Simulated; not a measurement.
**RaIn (CsCl-type structure)**

The computed numbers are results of PBE, scalar-relativistic (no spin polarisation) in a plane-wave PAW code at 600 eV, 8×8×8 k-mesh, Gaussian smearing of 0.05 eV; PAW files: the program's generated set soft_2.

```cif
data_structure
_symmetry_space_group_name_H-M 'P 1'
_symmetry_Int_Tables_number 1
_cell_length_a 4.3972
_cell_length_b 4.3972
_cell_length_c 4.3972
_cell_angle_alpha 90.000
_cell_angle_beta 90.000
_cell_angle_gamma 90.000
_cell_volume 85.02
loop_
_atom_site_label
_atom_site_type_symbol
_atom_site_fract_x
_atom_site_fract_y
_atom_site_fract_z
_atom_site_occupancy
Ra1 Ra 0.00000 0.00000 0.00000 1
In1 In 0.50000 0.50000 0.50000 1
```

The structure was built from a prototype; whether the compound forms in it isn't claimed.

The cell above was scaled in volume, its shape and atoms being fixed by the lattice's symmetry. Energies are counted from the cell above.

Cell and atoms are those of this level's equilibrium.

| V (Å³/atom) | ΔE (meV/atom) | P from the stress (GPa) |
| --- | --- | --- |
| 40.172 | 7.73 | 1.17 |
| 40.809 | 3.91 | 0.81 |
| 41.660 | 0.88 | 0.37 |
| 42.510 | 0.00 | -0.02 |
| 43.360 | 1.08 | -0.38 |
| 44.210 | 3.98 | -0.72 |
| 45.486 | 11.50 | -1.17 |
| 46.761 | 22.42 | -1.56 |

Question: Do the energies and the pressures agree? Compare −ΔE/ΔV between neighbouring points (1 meV/Å³ = 0.1602 GPa) with the mean of their pressures.

Answer: 
```tsv
interval (Å³/atom)	−ΔE/ΔV (GPa)	mean P (GPa)
40.17 to 40.81	1.0	1.0
40.81 to 41.66	0.6	0.6
41.66 to 42.51	0.2	0.2
42.51 to 43.36	-0.2	-0.2
43.36 to 44.21	-0.5	-0.5
44.21 to 45.49	-0.9	-0.9
45.49 to 46.76	-1.4	-1.4
```
They differ by 0.03 GPa at most.

Question: What do the two routes give for V0, B0 and B0′?

Answer: A third-order Birch–Murnaghan fit of the energies: V0 = 42.46 Å³/atom, B0 = 18.7 GPa, B0′ = 2.9. A polynomial of P in ln V, with B = −dP/d ln V at P = 0: V0 = 42.46 Å³/atom, B0 = 19.1 GPa, B0′ = 3.7. B0′ isn't converged to its last digit.

B0·V0 = 18.7 GPa × 42.46 Å³ = 4.97 eV/atom sets the scale: near the minimum ΔE ≈ ½ B0 V0 x², with x = V/V0 − 1, and a pressure of 0.19 GPa squeezes the volume by about 1 %. At the ends of the curve: x = −5.4 % predicts 7.2 meV/atom and the run gives 7.7; x = +10.1 % predicts 25.5 meV/atom and the run gives 22.4. Compression costs more and expansion less than the parabola says, since the crystal stiffens as it shrinks; B0′ measures that.

Spin–orbit coupling, which matters for such heavy elements, is left out. The run is a metal.

Cost: 8 of the runs behind this (PBE single point; inputs of 2 atoms) took 4.8 to 29 s of wall time each (median 5.6 s), on 2 threads (processor not recorded). The program was a development build.
